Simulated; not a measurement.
The end point of a relaxation of ZrN. Space group P6₃/mmc (No. 194), AFLOW prototype AB_hP8_194_ad_f (B_i, as in TiAs). Calculation: PBEsol (plane waves to 420 eV, PAW, scalar-relativistic).

```cif
data_N4Zr4
_chemical_formula_sum 'Zr4 N4'
_space_group_name_H-M_alt 'P63/mmc'
_space_group_IT_number 194
_space_group_name_Hall '-P 6c 2c'
_cell_length_a 3.18762
_cell_length_b 3.18762
_cell_length_c 10.92855
_cell_angle_alpha 90.000
_cell_angle_beta 90.000
_cell_angle_gamma 120.000
loop_
_atom_site_label
_atom_site_type_symbol
_atom_site_symmetry_multiplicity
_atom_site_Wyckoff_symbol
_atom_site_fract_x
_atom_site_fract_y
_atom_site_fract_z
_atom_site_occupancy
Zr1 Zr 4 f 0.33333 0.66667 0.11704 1
N1 N 2 a 0.00000 0.00000 0.00000 1
N2 N 2 d 0.66667 0.33333 0.25000 1
```

| Quantity | Result |
|---|---|
| Volume per atom | 12.02 Å³ |
| Band gap | zero (metallic) |
| Density of states at the Fermi level | about 0.20 states/eV/atom (0.05 eV Fermi–Dirac broadening, 17×17×5 k-mesh) |
| Shortest distances | N–Zr 2.24 Å; Zr–Zr 2.91 Å; N–N 3.19 Å |
| k-mesh | 17×17×5 |

Band energies at high-symmetry points (eV from the Fermi level; labels of this space group; no spin-orbit coupling), from −5 eV up to 1.6 eV:

```tsv
point	energies
Γ	-4.95 -4.95 -4.81 -3.45 -3.45 -2.55 -2.13 -2.13 -1.55 0.14 0.14 0.29 0.29 0.35 1.48
M	-4.88 -4.62 -3.86 -3.67 -3.36 -2.94 -2.66 -1.70 0.23
K	-4.47 -4.47 -3.51 -3.51 0.43 0.58 0.58
A	-3.72 -3.72 -2.81 -2.81 -2.81 -2.81 -0.61 -0.61 0.33 0.33 0.33 0.33
L	-4.80 -4.80 -3.75 -3.75 -3.11 -3.11 -2.32 -2.32 1.19 1.19
H	-4.53 -4.53 -3.47 -3.47 0.80 0.80 0.88 0.88 1.24 1.24
```

No spin polarisation in the result.

The run could not lose the symmetry of its start; a randomly shaken copy of 8 atoms returns to this structure.

The first start was generated by placing the elements on the sites of a structure type. Materials Project lists a structure of ZrN in the same space group, P6₃/mmc (No. 194); the sites were not compared with it, nor with measured phases. Known forms of ZrN include space group No. 225.
